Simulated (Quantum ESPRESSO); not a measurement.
## SiO2: field gradients at the nuclei

```
CELL_PARAMETERS angstrom
      4.91656     0.00000     0.00000
     -2.45828     4.25787     0.00000
      0.00000     0.00000     5.43163
ATOMIC_POSITIONS crystal
  Si 0.00000 0.46880 0.33333
  Si 0.53120 0.53120 0.00000
  Si 0.46880 0.00000 0.66667
  O  0.14454 0.73144 0.54782
  O  0.26856 0.41310 0.21449
  O  0.58690 0.85546 0.88115
  O  0.73144 0.14454 0.45218
  O  0.41310 0.26856 0.78551
  O  0.85546 0.58690 0.11885
```
Geometry: a computed entry of the Materials Project; it was not checked against measured cells. It is SiO2 in P3₂21. Stability against distortions was not tested. Forces on the atoms reach 0.13 eV/Å at this level.

Principal values are ordered |Vxx| ≤ |Vyy| ≤ |Vzz|, η = (Vxx − Vyy)/Vzz, and C_Q = eQVzz/h is given by its size. Cores are frozen. Against all-electron runs on small test molecules, this scheme's |Vzz| missed by −6 % on Si, −2 to +6 % on O. Static lattice: thermal averaging is not included.

Quadrupole moments taken as inputs (sizes, barn, from the tables of PySCF and pymatgen): ¹⁷O 0.0256.

What do the calculations give at each independent site (field gradients by PBE PAW (JTH datasets; density from pw.x of a modified build of Quantum ESPRESSO, gradients reconstructed from it by a script), 22.5 Ha, k-mesh 5×5×4 through Γ)?


```csv
site,site symmetry,Vzz (a.u.),η_Q,∣C_Q∣ (MHz)
"Si (atoms 1, 2, 3)",2,0.084,0.70,–
"O (atoms 4, 5, 6, 7, 8, 9)",1,0.926,0.21,5.57 (¹⁷O)
```
